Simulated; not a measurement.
A run. Input:

Input:
```yaml
crystal:
  lattice:
    - [2.4860864835, -4.3069502046, 0.0]
    - [2.4860864835, 4.3069502046, 0.0]
    - [0.0, 0.0, 3.1115858467]
  atoms:
    - { symbol: Zr, position: [0.0, 0.0, 0.5] }
    - { symbol: Zr, position: [0.6666794549, 0.3333205451, 0.0] }
    - { symbol: Zr, position: [0.3333205451, 0.6666794549, 0.0] }
kpoints:
  mp_grid: { grid: [10, 10, 13] }
  band_path:
    path:
      - [[0.0, 0.0, 0.0], [-0.5, 0.5, 0.0], [-0.3332976544, 0.6667023456, 0.0]]  # Γ-Y-C_0
      - [[0.3332976544, 0.3332976544, 0.0], [0.0, 0.0, 0.0], [0.0, 0.0, 0.5], [0.3332976544, 0.3332976544, 0.5]]  # Σ_0-Γ-Z-A_0
      - [[-0.3332976544, 0.6667023456, 0.5], [-0.5, 0.5, 0.5], [-0.5, 0.5, 0.0]]  # E_0-T-Y
      - [[0.0, 0.0, 0.0], [0.0, 0.5, 0.0], [0.0, 0.5, 0.5], [0.0, 0.0, 0.5], [-0.5, 0.5, 0.5]]  # Γ-S-R-Z-T
    npoints: 10
basis: { xc_grid: 2 }
hamiltonian:
  xc: pbesol
  pseudopotentials: { paw: { folder: ./paw }, kind: paw }
scf:
  n_extra_bands: 8
  convergence: { dr2_threshold: 0.0000000001 }
  occupations: { method: gaussian, width: 0.1 }
checkpoint: { write: metal.run }
output:
  forces: true
  stress: true
  eigenvalues: true
  cutoff_correction: 700 eV
  dos:
    e_range: [-15.0, 12.0]
    de: 0.05
    nscf_kmesh: { grid: [15, 15, 20] }
    projected: { site_lists: { cell: [Zr] } }
```

Output (shortened):

```
Pseudopotential: Zr, paw, valence charge 12
Functional definition: PBEsol
Crystal: 3 atoms, lattice volume = 66.634 Å³
Basis set: ecut = 420 eV, 1325 PW (Γ), exchange–correlation on 72×72×48 points (8 copies of the dense FFT grid, shifted against one another)
Bands: 26, of which v1, the nominal top of the filled ones, is band 18 counted from 1 (17 counted from 0)
Symmetry: 8 space group operations
Space group: Cmmm (ITA 65), of the structure as read, at distance tolerance 4.1e-5 Å
k-points: 217 of 1300
SCF iter   1: F=—  HF=-12386.371801 eV  |F-HF|=—  |Δ(HF+E_count)|=         —  Δρ=3.19e-2  dr2=1.03e0  ethr=3.10e-3  ⟨swp⟩=5.3  Hψ=20816  notcnv=0
preconditioner: auto → none
SCF iter   2: F=—  HF=-12386.151090 eV  |F-HF|=—  |Δ(HF+E_count)|=   2.21e-1  Δρ=2.08e-2  dr2=4.73e-1  ethr=2.86e-3  ⟨swp⟩=2.0  Hψ=8518  notcnv=0  defer=490
SCF iter   3: F=—  HF=-12386.011601 eV  |F-HF|=—  |Δ(HF+E_count)|=   1.39e-1  Δρ=2.48e-3  dr2=4.98e-3  ethr=1.32e-3  ⟨swp⟩=2.8  Hψ=9671  notcnv=0  defer=498
SCF iter   4: F=—  HF=-12386.011021 eV  |F-HF|=—  |Δ(HF+E_count)|=   5.79e-4  Δρ=6.76e-4  dr2=5.13e-4  ethr=1.38e-5  ⟨swp⟩=2.1  Hψ=6801  notcnv=0  defer=498
SCF iter   5: F=—  HF=-12386.010971 eV  |F-HF|=—  |Δ(HF+E_count)|=   4.99e-5  Δρ=2.29e-4  dr2=4.03e-5  ethr=1.43e-6  ⟨swp⟩=2.2  Hψ=7873  notcnv=0  defer=498
SCF iter   6: F=—  HF=-12386.010960 eV  |F-HF|=—  |Δ(HF+E_count)|=   1.08e-5  Δρ=5.74e-5  dr2=2.44e-6  ethr=1.12e-7  ⟨swp⟩=2.7  Hψ=8626  notcnv=0  defer=498
SCF iter   7: F=—  HF=-12386.010960 eV  |F-HF|=—  |Δ(HF+E_count)|=   7.35e-7  Δρ=1.68e-5  dr2=4.41e-7  ethr=6.79e-9  ⟨swp⟩=2.9  Hψ=9700  notcnv=0  defer=496
SCF iter   8: F=—  HF=-12386.010960 eV  |F-HF|=—  |Δ(HF+E_count)|=   1.01e-7  Δρ=4.08e-6  dr2=1.18e-8  ethr=1.23e-9  ⟨swp⟩=2.0  Hψ=6909  notcnv=0  defer=496
SCF iter  10: F=-12386.010960 eV  HF=-12386.010960 eV  |F-HF|=2.00e-11  |Δ(HF+E_count)|=  1.62e-10  Δρ=1.43e-7  dr2=2.65e-11  ethr=1.00e-12  ⟨swp⟩=9.4  Hψ=22781  notcnv=0
SCF 1 converged in 10 iterations: F = -12386.010960 eV  dr2 = 2.65e-11
NSCF: frozen V_eff on 114 k-points
NSCF: frozen V_eff on 704 k-points
SCF converged after 10 iterations
Free energy (F): -12386.010960 eV
Harris-Foulkes:  -12386.010960 eV  (|F-HF|=2.00e-11)
Internal energy: -12385.997657 eV  (E = F + TS)
E sigma→0 (E₀):  -12386.004308 eV
Entropy (-TS):   -0.013302 eV (-4.434 meV/atom)
Estimated correction to a cutoff of 700 eV: -0.000756 eV
Fermi energy:    14.477969 eV
--- Per-component energies (eV) ---
  E_band       = -266.808357
  E_kinetic    = 949.971882
  E_local      = -1759.974012  (includes V_loc(G=0)·N_el)
  E_nonlocal   = 231.139881
  E_hartree    = 572.994178
  E_xc         = -461.165133
  E_vxc        = -547.469005  (∫ρ·V_xc dr)
  E_paw        = -8729.938447  (= ΣΔE_a)
  E_vpaw       = -286.465420  (= ΣTr[D̂ρ^β])
  E_aug_tail   = -0.000075  (compensation charges beyond the density's cutoff)
  E_ewald      = -3189.523093
  E_core_change = 0.497163  (= ΣΔE_core)
  E_smearing   = -0.013302  (= −TS)
  E_closure    = 0.000000  (closes the sum)
  Σ components = -12386.010960   (vs F -12386.010960, Δ=0.00e0)
  [band-id]    e_kinetic+e_local+e_nonlocal+2·e_hartree+e_vxc+e_vpaw+e_augmentation_tail = -266.808393   (vs E_band -266.808357, Δ=-3.65e-5)
--- Forces (eV/Å), atoms counted from 1 ---
  atom   1  Zr     0.00000000     0.00000000     0.00000000
  atom   2  Zr     0.00000000     0.00064345     0.00000000
  atom   3  Zr     0.00000000    -0.00064345     0.00000000
  max |Σ_I F_I| component: 0.0 eV/Å
--- Stress (GPa, compression-positive) ---
       -0.043788       0.000000       0.000000
        0.000000      -0.064377       0.000000
        0.000000       0.000000       0.010656
  P = ⅓ Tr σ = -0.0325 GPa (-0.325 kbar)
--- Band table (eV; the first three rows and the last of 217) ---
  k-point 0: bands = ["-34.1838", "-33.9174", "-33.6967", "-12.4142", "-12.4133", "-12.3795", "-12.3794", "-11.8866", "-11.5872", "-11.4660", "-11.4286", "-11.4280", "8.8931", "11.9938", "13.9959", "13.9980", "14.0488", "14.0511", "14.3052", "15.3398", …
  k-point 1: bands = ["-34.1787", "-33.9149", "-33.6931", "-12.4088", "-12.4079", "-12.3699", "-12.3698", "-11.9233", "-11.6332", "-11.5035", "-11.4307", "-11.4301", "9.0305", "12.1455", "13.8282", "13.8298", "13.9452", "13.9473", "14.5281", "15.4912", …
  k-point 2: bands = ["-34.1644", "-33.9079", "-33.6829", "-12.3939", "-12.3930", "-12.3427", "-12.3427", "-12.0233", "-11.7595", "-11.6062", "-11.4369", "-11.4363", "9.4234", "12.5561", "13.4059", "13.4067", "13.6710", "13.6727", "15.1822", "15.9466", …
  k-point 216: bands = ["-34.0920", "-33.7967", "-33.7153", "-12.6117", "-12.5171", "-12.4077", "-12.1895", "-12.1814", "-11.9578", "-11.9502", "-11.6812", "-11.3910", "11.7131", "12.1012", "12.4786", "12.9378", "13.5990", "14.0228", "14.7593", "15.4011", …
```

Cost: about 60 core-seconds (a rough figure) on shared cores.

Space group P6/mmm. This is a known high-pressure phase of the composition, computed here at zero pressure and temperature. The cell was relaxed with PBEsol under the symmetry of its start; its stability against distortions is not shown here. The run is not spin-polarised. Point labels and valley counts follow the cell and symmetry of the run, lower than the named group. Scalar-relativistic: spin–orbit coupling is off unless named, which matters more the heavier the elements.

Potentials: the earlier of the program's two PAW sets. The files were generated under PBE; for other functionals the program regenerates the frozen cores, and for LDA and PBEsol the local potential too.

The program is a plane-wave DFT code.
